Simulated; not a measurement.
Bi:
```
CELL_PARAMETERS angstrom
      3.13087     0.00000     0.00000
      0.00000     3.13087     0.00000
      0.00000     0.00000    26.00000
ATOMIC_POSITIONS crystal
  Bi 0.00000 0.00000 0.50000
```
Free-standing layer in the xy plane with vacuum along z and no interaction between images.

Relaxed with PBE. Special points in fractions of this cell's reciprocal vectors: M (0.500, 0.500, 0.000); Γ (0.000, 0.000, 0.000); X (0.000, 0.500, 0.000).

List the band energies nearest the Fermi level at these points for PBE in a plane-wave PAW code.

In eV from the Fermi level; about four levels below and three above (degenerate sets whole), none deeper than 8.9 eV; … stands for higher levels left out; points with the same levels are listed once.

| k | below | above |
|---|---|---|
| M | -7.73 -2.17 -2.17 | 2.39 4.14 … |
| Γ | -2.36 | 3.26 4.31 … |
| X | -4.26 | 0.05 … |

Space group P4/mmm (flat square-type). The layer was typed in or built on a layer type; whether it exists free-standing was not checked. It is flat by the symmetry kept. Symmetry was held in the PBE relaxation; its stability against distortions is not shown here. Scalar-relativistic: spin–orbit coupling is off unless named, which matters more the heavier the elements.

Potentials: the later of the program's two PAW sets.
